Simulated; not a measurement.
**How far is this TaTi from the hull?**

Method: DFT PBE, scalar-relativistic, plane waves, PAW. Settings: cutoff 420 eV, Γ-centred meshes spaced at most about 0.3 Å⁻¹, and about 0.25 Å⁻¹ or finer for metals (2π included), Gaussian smearing. Spin is collinear.

Formation energies are uncorrected and refer to the elements' standard structures at the same level.

All energies are static (0 K, no zero-point motion). Spin–orbit coupling, which can matter for Ta, is left out. The magnetic state reached may not be the lowest.

The competitors are the elements and 2 reference phases of this chemical system (from databases or known types: TaTi, TaTi3), relaxed at the same level; other known phases may be missing.

The candidate was reached from: a cell proposed by chemical analogy.

```cif
data_structure
_symmetry_space_group_name_H-M 'Fd-3m:1'
_symmetry_Int_Tables_number 227
_cell_length_a 6.5740
_cell_length_b 6.5740
_cell_length_c 6.5740
_cell_angle_alpha 90.000
_cell_angle_beta 90.000
_cell_angle_gamma 90.000
_cell_volume 284.11
loop_
_atom_site_label
_atom_site_type_symbol
_atom_site_symmetry_multiplicity
_atom_site_Wyckoff_symbol
_atom_site_fract_x
_atom_site_fract_y
_atom_site_fract_z
_atom_site_occupancy
Ta1 Ta 8 b 0.00000 0.00000 0.50000 1
Ti1 Ti 8 a 0.50000 0.00000 0.50000 1
```

Q: Into what would it decompose?

A: Its formation energy is 0.058 eV/atom. The lowest competing mixture at this composition is this:

| phase | space group | source | share of atoms | ΔE_f (eV/atom) |
| --- | --- | --- | --- | --- |
| Ta | - | element | 0.5000 | -0.0011 |
| Ti | - | element | 0.5000 | -0.0055 |

The lowest database cells of Ta (-0.0011) and Ti (-0.0055) lie slightly below the reference, hence the non-zero entries.

The mixture lies at -0.003 eV/atom, and the candidate lies 61 meV/atom above it. The candidate matches no cell in the subsets of the Crystallography Open Database and the Materials Project at hand. It is metastable at best. Checks: no imaginary mode at Γ (other wave vectors untested). It has the NaTl (B32) type. It carries parallel moments up to 0.5 μB.
